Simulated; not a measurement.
The relaxed structure here is a generated cell of Mo: the first start was made by a random draw of sites in a space group, and the end was not matched to a known phase here, so it may be hypothetical. Known forms of Mo include space group No. 229.

A relaxed structure of Mo. Space group P4/mmm (No. 123). Method: r2SCAN (plane waves to 500 eV, PAW, scalar-relativistic).

Space group P4/mmm (No. 123); a = b = 3.4751 Å, c = 4.8169 Å, α = β = γ = 90.00°

| atom | site | symmetry | x | y | z |
|---|---|---|---|---|---|
| Mo | 1c | 4/mmm | 0.5000 | 0.5000 | 0.0000 |
| Mo | 1a | 4/mmm | 0.0000 | 0.0000 | 0.0000 |
| Mo | 1d | 4/mmm | 0.5000 | 0.5000 | 0.5000 |

- Volume per atom = 19.39 Å³
- Band gap = no gap (metallic)
- Density of states at the Fermi level = about 1.3 states/eV/atom (0.05 eV Fermi–Dirac broadening, 13×13×10 k-mesh)
- Shortest distances = Mo–Mo 2.41 Å
- k-mesh = 13×13×10

No spin polarisation in the result.

The run could not lose the symmetry of its start, so the end can be a saddle point.

All atoms sit on sites fixed by symmetry, so only the cell could relax.
